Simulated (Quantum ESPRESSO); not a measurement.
```
CELL_PARAMETERS angstrom
      4.78445     0.00000     0.00000
      0.00000     4.78445     0.00000
      0.00000     0.00000     3.76534
ATOMIC_POSITIONS crystal
  C  0.50000 0.50000 0.00000
  C  0.00000 0.00000 0.50000
  O  0.17258 0.17258 0.50000
  O  0.82742 0.82742 0.50000
  O  0.32742 0.67258 0.00000
  O  0.67258 0.32742 0.00000
```
The cell was made here from a computed Materials Project entry: strained by +1 % along the unique axis and by -0.5 % across it, atoms relaxed (PBE without dispersion, pw.x of a modified build of Quantum ESPRESSO, symmetry kept). The parent is CO2 in P4₂/mnm; whether this form has been observed was not checked. Stability against distortions was not tested.

A lattice sum over point charges, one formal value an element (C +4, O -2), with no Sternheimer factor, costs far less than a self-consistent run. Taken along the main axis of each site's self-consistent tensor, it gives:

```json
[
 {"site": "C (atoms 1, 2)", "V along that axis, point charges (a.u.)": "-0.715"},
 {"site": "O (atoms 3, 4, 5, 6)", "V along that axis, point charges (a.u.)": "0.723"}
]
```

Q: How do the values of PBE PAW (JTH datasets; density from pw.x of Quantum ESPRESSO, gradients reconstructed from it by a script) compare?

A: 
```tsv
site	Vzz, PAW (a.u.)	PAW over point charges
C	-0.513	0.7
O	0.729	1.0
```
  Cores are frozen. Against all-electron runs on small test molecules, this scheme's |Vzz| missed by +9 % on C, −2 to +6 % on O.
